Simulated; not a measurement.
BeCdS$_{2}$ in space group P3m1 (No. 156; Cd on 1b, S on 1b, Be on 1c, S on 1c), PBEsol in a plane-wave PAW code. The conduction-band minimum lies at Γ, with 1 equivalent valley. Second derivatives d²E/dk² of the lowest band at one valley (eV·Å²), along Cartesian directions:

```
direction  d²E/dk²
---------  -------
[100]        30.46
[010]        30.46
[001]        44.27
[110]        30.46
[101]        37.38
[011]        37.37
```

**Question.** Find the principal effective masses, the density-of-states mass and the conductivity mass.

**Answer.** Off-diagonal terms follow from H_xy = H[110] − (H_xx + H_yy)/2, and m*/mₑ = 7.620 eV·Å² over each eigenvalue: 0.17, 0.25, 0.25. One valley's DOS mass (m₁m₂m₃)^(1/3) = 0.22, conductivity mass 3/(Σ 1/mᵢ) = 0.22 mₑ.

**Question.** What effective density of states Nc follows at 300 K for parabolic valleys?

**Answer.** Nc = 2.509e19 × 1 × (0.22)^(3/2) ≈ 2.6e18 cm⁻³.

**Question.** With the computed static dielectric constant 8.97 (mean of the diagonal), estimate a hydrogenic donor's binding energy and radius.

**Answer.** E = 13.606 eV × 0.22/8.97² ≈ 37 meV; a = 0.529 Å × ε/m* ≈ 22 Å. Semilocal masses tend to be too small when the gap is underestimated.

The start of the workflow was typed in or built on a structure type; neither database checked (COD, Materials Project) lists it. Its standing as an ambient phase is unchecked. The PBEsol relaxation kept the symmetry of its start; whether a distortion lowers the energy is not shown. The volume moved by 22 % from the start of the relaxation. Spin–orbit coupling is left out wherever it is not named.

Potentials: the earlier of the program's two PAW sets. The files were generated under PBE; for other functionals the program regenerates the frozen cores, and for LDA and PBEsol the local potential too.
